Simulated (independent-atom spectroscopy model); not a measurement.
# X-ray reflectivity of TiSi₂ / Ga₂O₃ / SrTiO₃

Model calculation of the specular X-ray reflectivity by Parratt recursion with Névot-Croce roughness and Henke factors; no beam divergence or background; θ is the grazing angle of incidence, not 2θ. Photon energy 17479.3 eV; layers from the top.

```
 layer  density (g/cm³)  thickness (nm)  roughness of its top (nm)
 TiSi₂             3.89            37.5                        0.9
 Ga₂O₃             5.79            16.4                       0.93
SrTiO₃             5.12       substrate                       0.95
```

(θ (°), log₁₀ R): (0.060, -0.01), (0.070, -0.01), (0.080, -0.01), (0.090, -0.01), (0.100, -0.01), (0.110, -0.02), (0.120, -0.03), (0.130, -0.07), (0.140, -0.27), (0.150, -0.35), (0.160, -0.89), (0.170, -0.73), (0.180, -1.67), (0.190, -2.05), (0.200, -1.76), (0.210, -1.61), (0.220, -1.82), (0.230, -3.12), (0.240, -2.21), (0.250, -1.93), (0.260, -2.24), (0.270, -3.00), (0.280, -2.88), (0.290, -2.70), (0.300, -2.62), (0.310, -2.66), (0.320, -3.10), (0.330, -3.80), (0.340, -2.96), (0.350, -2.81), (0.360, -3.13), (0.370, -3.92), (0.380, -3.65), (0.390, -3.41), (0.400, -3.43), (0.410, -3.51), (0.420, -3.78), (0.430, -4.41), (0.440, -3.93), (0.450, -3.60), (0.460, -3.71), (0.470, -4.31), (0.480, -4.70), (0.490, -4.14), (0.500, -4.08), (0.510, -4.24), (0.520, -4.46), (0.530, -4.77), (0.540, -4.92), (0.550, -4.51), (0.560, -4.37), (0.570, -4.61), (0.580, -5.41), (0.590, -5.18), (0.600, -4.77), (0.610, -4.81), (0.620, -5.11), (0.630, -5.42), (0.640, -5.54), (0.650, -5.46)

The reflectivity stays below one half from 0.15° on. Away from its ends the grid shows 11 minima deeper than 0.02 in log₁₀ R, and log₁₀ R is -5.5 at 0.65°. Above the critical angle this step would barely resolve the fastest fringes.
